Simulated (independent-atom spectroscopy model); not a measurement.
## NdO₂: ion backscattering

Material: NdO₂, density 6.71 g/cm³ (from a DFT-relaxed cell). Simulated ion backscattering from a thin film (Rutherford cross sections with L'Ecuyer screening, mean atomic weights, no energy loss or resonances); ideal resolution, and atoms about as light as the ion give no peak.

Conditions: 2 MeV ⁴He ions, scattering angle 165°.

| energy (keV) | assignment | relative intensity | kinematic factor | cross section (b/sr) |
| --- | --- | --- | --- | --- |
| 732 | O | 3.2 | 0.3659 | 0.0757 |
| 1793 | Nd | 100.0 | 0.8966 | 4.76 |
